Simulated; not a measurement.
Mn₃RhN (anti-perovskite, Pm-3m) in a non-magnetic state at seven volumes, plane-wave PAW PBEsol, scaled uniformly. One row is withheld.

```csv
V (Å³/atom),P (GPa)
9.261,37.25
9.566,22.71
9.871,?
10.177,0.00
10.482,-8.80
10.787,-16.25
11.093,-22.53
```

Fit the shown pressures and predict the withheld one.

P = (3/2)B₀(x^(7/2) − x^(5/2))[1 + (3/4)(B′ − 4)(x − 1)] with x = (V₀/V)^(2/3). Least squares on the six rows gives V₀ = 10.177 Å³/atom, B₀ = 318 GPa, B′ = 4.57. At V = 9.871, x = 1.0206 and P = 10.41 GPa. The run itself gave 10.41 GPa.

The workflow started from an entry of the Crystallography Open Database (COD). Its standing as an ambient phase is unchecked. Symmetry was held in the PBEsol relaxation. In this non-magnetic state the phase is dynamically unstable (imaginary phonons). The workflow began spin-polarised and lost its moments. The volume moved by -17 % from the start of the relaxation. Manganese anti-perovskite nitrides are magnetic, and Mn without its moments takes up less room, so the small volume and the stiffness here belong to the non-magnetic state, not to the real material.

Potentials: the later of the program's two PAW sets.
